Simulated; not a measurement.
A starting guess for NbIr:

```xyz
2
Lattice="0.0000 2.5209 2.5209 2.5209 0.0000 2.5209 2.5209 2.5209 0.0000" Properties=species:S:1:pos:R:3 pbc="T T T"
Ir     0.0000     0.0000     0.0000
Nb     2.5209     2.5209     2.5209
```

What pressure does PBE (plane waves, PAW) find here?

36.1 GPa.

Cell and atoms are relaxed under the start's symmetry. What changes?

The volume grows by 14.3 % and the energy changes by -229 meV/atom; space group Fm-3m. Structure at the end of this first relaxation, on an 11×11×11 k-mesh:
```xyz
2
Lattice="0.0000 2.6357 2.6357 2.6357 0.0000 2.6357 2.6357 2.6357 0.0000" Properties=species:S:1:pos:R:3 pbc="T T T"
Ir     0.0000     0.0000     0.0000
Nb     2.6357     2.6357     2.6357
```

The start of the workflow was typed in or built on a structure type; neither database checked (COD, Materials Project) lists it. COD files the formula under space group No. 123, so this rock-salt cell is a hypothetical model, not the known phase. Symmetry was held in the PBE relaxation; its stability against distortions is not shown here. No spin polarisation was allowed. Scalar-relativistic: spin–orbit coupling is off unless named, which matters more the heavier the elements.

Potentials: the earlier of the program's two PAW sets.
